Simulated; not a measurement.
CrCuO2 (delafossite type, space group R-3m): scan of one atom of the cell

Starting cell, CrCuO2 (delafossite type, space group R-3m):

```xyz
4
Lattice="1.4819 0.8556 5.6401 -1.4819 0.8556 5.6401 0.0000 -1.7111 5.6401" Properties=species:S:1:pos:R:3 pbc="T T T"
Cu     0.0000     0.0000     0.0000
Cr     0.0000     0.0000     8.4602
O      0.0000     0.0000     1.8295
O      0.0000     0.0000    15.0910
```

Scan: atom 3 (O, nearest neighbour Cu at 1.829 Å; its periodic images, 3.0 Å or more away, move with it) is displaced along Cartesian [110], direction (0.707, 0.707, 0.000) in Cartesian axes, by s. The other atoms stay.

These are PBEsol (plane waves to 420 eV, PAW, scalar-relativistic) values and carry that method's errors. k mesh 10×10×10 (Γ-centred), Fermi-Dirac smearing 0.05 eV. E stands for the smeared free energy. Compression counts positive. As the smearing reaches across the gap at some points, energies and forces of such displacements shift with the k mesh and the smearing. F∥ is the force on the atom along that direction. CrCuO2 is run spin-polarised and with no Hubbard U. CrCuO2 was relaxed with its symmetry unable to fall. Relaxed CrCuO2 ends ferromagnetic. The magnetic order is the one the run started from; other orders were not tried. ΔE is measured from the undisplaced structure.

```csv
s (Å),ΔE (meV/cell),moment (μB/cell),P (GPa),F∥ (eV/Å)
-0.550,2283,2.97,20.7,9.519
-0.440,1369,3.00,12.6,7.078
-0.330,719,3.00,6.6,4.804
-0.220,299,3.00,2.7,2.891
-0.110,70,3.00,0.6,1.313
0.000,0,3.00,0.0,0.000
0.110,63,3.00,0.5,-1.112
0.220,238,3.00,2.0,-2.055
0.330,508,3.00,4.2,-2.818
0.440,850,3.00,6.9,-3.344
0.550,1234,3.00,9.8,-3.597
```

Derived quantities:

```
Item                                                                                                                                                  Result
--------------------------------------------------------  --------------------------------------------------------------------------------------------------
Energy at s = 0.550 Å                                                                                                                          1234 meV/cell
Force along the line at s = -0.550 Å                                                                                                               9.52 eV/Å
Symmetry of the curve                                                                                    not even: the negative side lies higher at ±0.550 Å
Shape of the curve                                                                            a single well with its minimum at or next to zero displacement
Force constant k = d²E/ds² at s = 0 (finite differences)                                                                                          11.0 eV/Å²
Harmonic estimate at the end of the scan                  ½ks² = 1656 meV/cell against the computed 1234 meV/cell, so the well is softer than harmonic there
```

(For displaced atoms, the force is minus the slope of the energy, and its curvature is a force constant, which sets phonon frequencies.)
